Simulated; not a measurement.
With PBEsol in a plane-wave PAW code, InSb in the NiAs type structure (P6_3/mmc) relaxes to a = 4.173 Å, c = 7.349 Å. In has 6 nearest neighbours from 3.03 Å (octahedral); Sb has 6 nearest neighbours from 3.03 Å (trigonal prismatic). Against the elements it lies at 0.032 eV/atom, with no fitted shifts.

Electronic character: metallic (no gap). Gap from PBEsol with spin–orbit coupling: none (metallic).

The bulk modulus is 54.2 GPa. The relaxed-ion elastic constants in GPa are C11 = 64.5, C12 = 45.3, C13 = 47.8, C33 = 84.8, C44 = 23.9. The elastic constants imply a Debye temperature near 162 K. The highest mode at Γ lies at 114 cm^-1.

The start of the workflow was typed in or built on a structure type; neither database checked (COD, Materials Project) lists it. It is not the phase usual at ambient conditions (space group No. 216). The PBEsol relaxation kept the symmetry of its start; of distortions, only those at the zone centre were tested. As this level gives no gap, shear constants depend on the k-mesh and smearing (Fermi–Dirac, 0.1 eV here). As this level gives no gap, phonon frequencies hold no LO–TO term and depend on the k-mesh and smearing (Fermi–Dirac, 0.1 eV here). The references are the lowest solids computed at this level, not always the standard phases. Spin–orbit coupling is left out wherever it is not named.

Potentials: the earlier of the program's two PAW sets. The files were generated under PBE; for other functionals the program regenerates the frozen cores, and for LDA and PBEsol the local potential too.
